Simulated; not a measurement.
MoSe2:
```yaml
crystal:
  lattice:
    - [3.30732, 0.00000, 0.00000]
    - [-1.65366, 2.86422, 0.00000]
    - [0.00000, 0.00000, 13.16509]
  atoms:
    - { symbol: Mo, position: [0.66667, 0.33333, 0.75000] }
    - { symbol: Mo, position: [0.33333, 0.66667, 0.25000] }
    - { symbol: Se, position: [0.33333, 0.66667, 0.87570] }
    - { symbol: Se, position: [0.66667, 0.33333, 0.12430] }
    - { symbol: Se, position: [0.66667, 0.33333, 0.37570] }
    - { symbol: Se, position: [0.33333, 0.66667, 0.62430] }
```

Relaxed with r²SCAN+D4.

Map the electron localisation function on the plane through (0.667, 0.333, 0.750) spanned by u = [0, 0, 1] and v = [1, -1, 0] in lattice vectors, from r²SCAN+D4 (plane waves, PAW).

x is the fraction of u, y of v (the angle between them is 90°; rows are the nearest grid lines); atoms in the plane: Mo at (0.00, 0.00), Mo at (0.50, 0.67), Se at (0.13, 0.67), Se at (0.37, 0.00), Se at (0.63, 0.00), Se at (0.87, 0.67).
```
y \ x   0.000  0.100  0.175  0.275  0.375  0.450  0.550  0.625  0.725  0.825  0.900   1.00
------  -----  -----  -----  -----  -----  -----  -----  -----  -----  -----  -----  -----
1.00    0.285  0.181  0.039  0.838  0.061  0.609  0.609  0.061  0.838  0.039  0.181  0.285
0.931   0.679  0.283  0.120  0.773  0.337  0.638  0.638  0.337  0.773  0.120  0.283  0.679
0.862   0.528  0.707  0.632  0.395  0.773  0.481  0.481  0.773  0.395  0.632  0.707  0.528
0.759   0.137  0.665  0.850  0.028  0.470  0.469  0.469  0.470  0.028  0.850  0.665  0.137
0.690   0.164  0.221  0.826  0.024  0.174  0.693  0.693  0.174  0.024  0.826  0.221  0.164
0.621   0.172  0.326  0.838  0.022  0.179  0.647  0.647  0.179  0.022  0.838  0.326  0.172
0.552   0.228  0.697  0.840  0.019  0.188  0.285  0.285  0.188  0.019  0.840  0.697  0.228
0.448   0.375  0.492  0.456  0.017  0.114  0.118  0.118  0.114  0.017  0.456  0.492  0.375
0.379   0.427  0.098  0.043  0.012  0.057  0.177  0.177  0.057  0.012  0.043  0.098  0.427
0.310   0.433  0.063  0.024  0.011  0.048  0.187  0.187  0.048  0.011  0.024  0.063  0.433
0.241   0.247  0.115  0.043  0.044  0.333  0.280  0.280  0.333  0.044  0.043  0.115  0.247
0.138   0.619  0.191  0.061  0.528  0.725  0.580  0.580  0.725  0.528  0.061  0.191  0.619
0.0690  0.703  0.192  0.053  0.784  0.325  0.630  0.630  0.325  0.784  0.053  0.192  0.703
0.000   0.285  0.181  0.039  0.838  0.061  0.609  0.609  0.061  0.838  0.039  0.181  0.285
```

The density is the valence pseudo-density with augmentation charge, so density and ELF within about 1 Å of a nucleus are not all-electron values.

Space group P6_3/mmc. The r²SCAN+D4 relaxation kept the symmetry of its start; of distortions, only those at the zone centre were tested. The run is not spin-polarised.

Potentials: the earlier of the program's two PAW sets.
